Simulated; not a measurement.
Notes on ThB6

```
B Th
1.0
     4.03411   -0.01911    0.00152
    -0.01911    4.03450    0.01461
     0.00152    0.01461    4.02298
B Th
6 1
Cartesian
  0.8791 2.0152 1.9123
  1.9634 0.8799 1.8613
  3.2385 1.9670 1.8903
  1.9555 3.4276 2.1240
  2.0209 2.0942 0.8150
  2.0870 2.0864 3.3453
  0.0812 0.0098 0.0084
```

Single point with r2SCAN, collinear spin. Cutoff 500 eV, PAW datasets, 5×5×5 (shifted by 0, 0.5, 0.5 steps) k mesh, fermi-dirac filling (width 0.1 eV).

The state carries no moments; the state need not be the lowest.

- Forces: The largest is on B6: 5.81 eV/Å, components (-0.21, 0.66, -5.77). It makes 171° with the line to a nearest neighbour, B5 at 1.49 Å, pointing away from it.
- Stress: The pressure is 18.9 GPa (compression positive), so with the atoms held at these fractions the cell would first expand; the forces are large, so a full relaxation may end otherwise. The principal stresses 11.9, 17.8, 26.8 GPa differ, so its shape would change too.
- Electronic structure: It is a metal, with about 1.4 states/eV a cell as the mean within 0.25 eV of the Fermi level, mostly B p (44 %), Th f (33 %) and Th d (18 %).
- Formation energy: -0.28 eV an atom against the elements' usual phases (free molecules for gases, crystals otherwise, with no correction for O₂ or N₂), so it is bound against them; other compounds may still compete. Relaxing would lower it.

Origin: a strained cell with displaced atoms, so it need not be a known compound. Caveats: the input typed no starting moments; the k mesh is coarse if the cell is a metal; atoms or cell far from equilibrium.

Time and hardware: the run behind this (7 atoms in its input) took 40 s of wall time on one thread (processor not recorded). The program was a development build.
